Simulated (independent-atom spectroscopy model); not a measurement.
LiMg₁₄Ni: electron-excited X-ray lines

Material: LiMg₁₄Ni, density 1.993 g/cm³ (from a DFT-relaxed cell). Calculated thin-foil intensities (RBEB ionisation, xraylib yields and rates) for an ideal detector. Only a fixed set of main lines is modelled (Kα, Kβ; from Sc Lℓ, Lη, Lα, Lβ1-4,6,15, Lγ1-3; from Gd Mα and Mβ, which are rough), and Siegbahn partners within 80 eV are merged at their weighted mean. Lines under 0.5 % are left out.

Conditions: 60 keV beam, spectrum up to 10 keV.

| energy (keV) | assignment | relative intensity |
| --- | --- | --- |
| 0.743 | Ni Lℓ | 0.64 |
| 0.851 | Ni Lα1,2 | 8.7 |
| 0.868 | Ni Lβ1 | 2.4 |
| 1.254 | Mg Kα1,2 | 100.0 |
| 7.472 | Ni Kα1,2 | 7.0 |
| 8.265 | Ni Kβ1,3 | 0.94 |

Q: How do the shares of the listed intensity compare with the atomic fractions?

A: Mg: 83.6 % of the intensity, 87.5 % of the atoms; Ni: 16.4 % of the intensity, 6.2 % of the atoms. Ionisation cross sections and fluorescence yields differ from line to line. No peak is listed for Li (not excited, outside the range or under the cut).
